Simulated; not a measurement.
Given:

HfGe$_{2}$:
```
HfGe2
1.0
    1.91682    -7.48428     0.00000
    1.91682     7.48428     0.00000
    0.00000     0.00000     3.79392
Hf Ge
2 4
Direct
  0.89517   0.10483   0.75000
  0.10483   0.89517   0.25000
  0.25026   0.74974   0.75000
  0.74974   0.25026   0.25000
  0.56116   0.43884   0.75000
  0.43884   0.56116   0.25000
```

This is the PBE-relaxed structure.

**Question.** All from PBE (plane waves, PAW), unless another level is named. Estimate the electronic character.

**Answer.** metallic (no gap).

**Question.** What about the density of states at the Fermi level?

**Answer.** 0.22 states/eV per atom (mean over ±0.08 eV).

**Question.** Predict the formation energy from the elements (no fitted shifts).

**Answer.** -0.47 eV/atom.

Space group Cmcm. The workflow started from an entry of the Crystallography Open Database (COD). Whether it is the stable phase at ambient conditions was not checked. Symmetry was held in the PBE relaxation; its stability against distortions is not shown here. No spin polarisation was allowed. The references are the lowest solids computed at this level, not always the standard phases. Spin–orbit coupling is left out wherever it is not named.

Potentials: the later of the program's two PAW sets.
